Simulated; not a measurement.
**How far is this TiTe3Mo from the hull?**

The calculation used an electronic-structure code, DFT PBE, scalar-relativistic, plane waves, PAW. Settings: cutoff 420 eV, Γ-centred meshes spaced at most about 0.3 Å⁻¹, and about 0.25 Å⁻¹ or finer for metals (2π included), Gaussian smearing. No spin polarisation.

The zero of energy is the elements' standard structures at the same level; no fitted shifts are applied.

These are static total energies at zero pressure. Weakly bound directions are ill-defined at this level, which has no dispersion term (TiTe2 P-3m1). These runs have no spin–orbit coupling, which can matter for Te. The reference form of Te is held partly by dispersion forces, which this level lacks.

The competitors are the elements and 12 reference phases of this chemical system (from databases or known types, among them Te2Mo, Te4Mo3, Ti2Te3, Ti3Te, Ti3Te4, Ti5Te4, Ti5Te8, TiMo), relaxed at the same level; other known phases may be missing.

The candidate was reached from: random cell.

```cif
data_structure
_symmetry_space_group_name_H-M 'P4/mmm'
_symmetry_Int_Tables_number 123
_cell_length_a 3.7664
_cell_length_b 3.7664
_cell_length_c 9.0099
_cell_angle_alpha 90.000
_cell_angle_beta 90.000
_cell_angle_gamma 90.000
_cell_volume 127.81
loop_
_atom_site_label
_atom_site_type_symbol
_atom_site_symmetry_multiplicity
_atom_site_Wyckoff_symbol
_atom_site_fract_x
_atom_site_fract_y
_atom_site_fract_z
_atom_site_occupancy
Ti1 Ti 1 d 0.50000 0.50000 0.50000 1
Te1 Te 1 c 0.50000 0.50000 0.00000 1
Te2 Te 2 g 0.00000 0.00000 0.21200 1
Mo1 Mo 1 b 0.00000 0.00000 0.50000 1
```

Question: Into what would it decompose?

Answer: Its formation energy is 0.445 eV/atom. The lowest competing mixture at this composition is this:

```csv
phase,space group,source,share of atoms,ΔE_f (eV/atom)
Mo,-,element,0.0500,0.000
Te4Mo3,R-3 (No. 148),Materials Project,0.3500,-0.248
TiTe2,P-3m1 (No. 164),Materials Project,0.6000,-0.702
```

The mixture lies at -0.508 eV/atom, and the candidate lies 0.95 eV/atom above it. The candidate matches no cell in the subsets of the Crystallography Open Database and the Materials Project at hand. The margin is far too high for a likely synthesis.
